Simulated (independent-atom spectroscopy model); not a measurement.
Simulated: angle-resolved photoelectron peak ratio of a uniform film on a substrate, with effective attenuation lengths from TPP-2M inelastic mean free paths (nominal band gaps) corrected for elastic scattering by the single-scattering albedo, Dirac-Hartree-Slater cross sections, magic-angle geometry in the dipole approximation. Angles are from the surface normal. Film Rh (11.7 g/cm³) on SrTiO₃ (5.12 g/cm³), photon energy 5414.7 eV, peaks Rh 2p3/2 (film) and Ti 1s (substrate).

Attenuation lengths: 2.31 nm for the film peak in the film, 0.587 nm for the substrate peak in the film and 0.856 nm in the substrate.

Q: The model is R = R∞·[1 − exp(−d/(L_f cos θ))]/exp(−d/(L_s cos θ)), with L_f and L_s the lengths of the film and substrate peaks in the film, and R∞ = 10.14 the ratio of the two bulk signals. How thick is the film?

| emission angle (°) | film/substrate ratio |
| --- | --- |
| 0 | 25.0 |
| 10 | 26.1 |
| 20 | 29.6 |
| 30 | 37.3 |
| 40 | 54.2 |
| 45 | 70.4 |
| 50 | 98.0 |
| 55 | 150 |

A: d = 1.1 nm. At normal emission 1 − exp(−d/L_f) = 0.378 and exp(−d/L_s) = 0.153, which gives R ≈ 25.0.
